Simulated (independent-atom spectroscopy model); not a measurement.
## X-ray reflectivity of CeO₂ / NbN / TiO₂ / MgO

Simulated: specular X-ray reflectivity by Parratt recursion with Névot-Croce roughness and Henke factors; no beam divergence or background; θ is the grazing angle of incidence, not 2θ. Photon energy 8047.8 eV; layers from the top.

```
layer  density (g/cm³)  thickness (nm)  roughness of its top (nm)
 CeO₂             6.33            2.17                       0.72
  NbN             7.35            15.7                       0.59
 TiO₂             4.03            26.1                       0.82
  MgO             3.58       substrate                       0.91
```

```
θ (°)  log₁₀ R
 0.07    -0.02
 0.09    -0.02
 0.11    -0.03
 0.13    -0.04
 0.15    -0.04
 0.17    -0.05
 0.19    -0.06
 0.21    -0.06
 0.23    -0.07
 0.25    -0.08
 0.27    -0.09
 0.29    -0.11
 0.31    -0.13
 0.33    -0.16
 0.35    -0.21
 0.37    -0.31
 0.39    -0.48
 0.41    -0.78
 0.43    -1.29
 0.45    -1.87
 0.47    -1.65
 0.49    -1.47
 0.51    -1.47
 0.53    -1.55
 0.55    -1.68
 0.57    -1.91
 0.59    -2.31
 0.61    -2.88
 0.63    -3.01
 0.65    -2.71
 0.67    -2.55
 0.69    -2.45
 0.71    -2.41
 0.73    -2.45
 0.75    -2.59
 0.77    -2.84
 0.79    -3.21
 0.81    -3.67
 0.83    -4.02
 0.85    -3.84
 0.87    -3.49
 0.89    -3.25
 0.91    -3.15
 0.93    -3.16
 0.95    -3.27
 0.97    -3.43
 0.99    -3.63
 1.01    -3.92
 1.03    -4.37
 1.05    -4.77
```

The reflectivity stays below one half from 0.37° on. Away from its ends the grid shows 3 minima deeper than 0.02 in log₁₀ R, and log₁₀ R is -4.8 at 1.05°.
